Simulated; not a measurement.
OsN3:
```
OsN3
1.0
    3.81546     0.00000     0.00000
    0.00000     3.81546     0.00000
    0.00000     0.00000     3.81546
Os N
1 3
Direct
  0.00000   0.00000   0.00000
  0.00000   0.50000   0.00000
  0.50000   0.00000   0.00000
  0.00000   0.00000   0.50000
```
The run is spin-polarised; directions of the spins, atom by atom: ↑ ↓ ↓ ↓.

Relaxed with r²SCAN. Special points in fractions of this cell's reciprocal vectors: Γ (0.000, 0.000, 0.000); X (0.000, 0.500, 0.000); M (0.500, 0.500, 0.000); R (0.500, 0.500, 0.500).

### Question
List the band energies nearest the Fermi level at these points for plane-wave PAW r²SCAN.

### Answer
In eV from the Fermi level; about four levels below and three above (degenerate sets whole), none deeper than 8.9 eV; … stands for higher levels left out; points with the same levels are listed once.

| k | below | above |
|---|---|---|
| Γ ↑ | -3.57 -3.57 -3.57 -3.11 -3.11 -3.11 | 0.08 0.08 0.08 |
| X ↑ | -2.98 -2.98 -1.80 -0.48 | 0.19 0.19 2.95 |
| M ↑ | -5.04 -5.04 -2.36 -1.06 -1.06 | 1.88 3.02 3.13 3.13 |
| R ↑ | -8.03 -6.75 -6.75 -6.75 | 1.91 1.91 1.91 |
| Γ ↓ | -1.98 -1.98 -1.98 -1.28 -1.28 -1.28 | … |
| X ↓ | -2.74 -2.41 -1.47 -1.47 | 1.84 1.84 2.55 |
| M ↓ | -2.96 -2.87 -2.87 -0.45 | 1.86 1.86 2.45 |
| R ↓ | -7.44 -7.44 -7.44 -0.44 -0.44 -0.44 | 2.54 2.54 2.54 |

Space group Pm-3m (ReO3 type). The start of the workflow was typed in or built on a structure type; neither database checked (COD, Materials Project) lists it. Whether it is the stable phase at ambient conditions was not checked. Symmetry was held in the r²SCAN relaxation; its stability against distortions is not shown here. Magnetic state: ferrimagnetic, the only order run, not a proven ground state. The moment lies mostly on nitrogen (−0.81 μB on each N, +0.37 μB on Os); no antiferromagnetic order was tried. Its formation energy is positive at this level, so the cell may be metastable or incomplete. Other orbital occupations within this spin state were not tried. No Hubbard U is applied. Scalar-relativistic: spin–orbit coupling is off unless named, which matters more the heavier the elements.

Potentials: the earlier of the program's two PAW sets. The files were generated under PBE; for other functionals the program regenerates the frozen cores, and for LDA and PBEsol the local potential too.
